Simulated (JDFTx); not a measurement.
Li(111) slab cut from bulk Li (space group Fm-3m, indices of the conventional cell, lattice of the Materials Project entry mp-51, not re-optimised): 6 atoms in 6 planes, a 1x1 cell of 8.13 Å² (|a| = 3.064, |b| = 3.064 Å), 12.4 Å between the outermost planes, cell height 28.5 Å, 8×8×1 k mesh, Fermi smearing 0.01 Ha, no spin polarisation. This isn't the element's usual form at ambient conditions.

Profiles through the double layer of this slab, charged, in SCCS (g09 parameters), water, 1 M NaCl; PBE, GBRV ultrasoft potentials, plane waves to 20/100 Ha, JDFTx (a modified build). z is the height above the outermost atoms, φ the plane-averaged electrostatic potential energy of an electron (zero in the bulk liquid), ρ_b the bound charge of solvent and ions, s the cavity shape function (0 in the solid, 1 in the liquid).

| z (Å) | n (e/Å³) | s | φ (eV) | ρ_b (10⁻³ e/Å³) |
|---|---|---|---|---|
| 0.89 | 0.0325 | 0.00 | -1.956 | 0.00 |
| 1.34 | 0.0209 | 0.00 | -0.574 | 0.00 |
| 1.80 | 0.0123 | 0.00 | 0.013 | 0.04 |
| 2.25 | 0.0066 | 0.00 | 0.128 | 1.90 |
| 2.71 | 0.0033 | 0.04 | 0.057 | 4.56 |
| 3.17 | 0.0016 | 0.45 | 0.033 | 2.24 |
| 3.62 | 0.0008 | 1.00 | 0.028 | 0.86 |
| 4.08 | 0.0004 | 1.00 | 0.024 | 0.39 |
| 4.53 | 0.0002 | 1.00 | 0.021 | 0.19 |
| 4.99 | 0.0001 | 1.00 | 0.018 | 0.09 |
| 5.45 | 0.0000 | 1.00 | 0.016 | 0.05 |
| 5.90 | 0.0000 | 1.00 | 0.013 | 0.02 |
| 6.36 | 0.0000 | 1.00 | 0.012 | 0.01 |
| 6.81 | 0.0000 | 1.00 | 0.010 | 0.01 |
| 7.27 | 0.0000 | 1.00 | 0.009 | 0.01 |
| 7.73 | 0.0000 | 1.00 | 0.007 | 0.01 |

Q: Is the electrode positively or negatively charged, and roughly by how much?

A: Negatively: σ = -7.6 μC/cm² per face. The liquid's bound charge is of the opposite sign overall, and far from the surface φ decays with the screening length (3.0 Å).
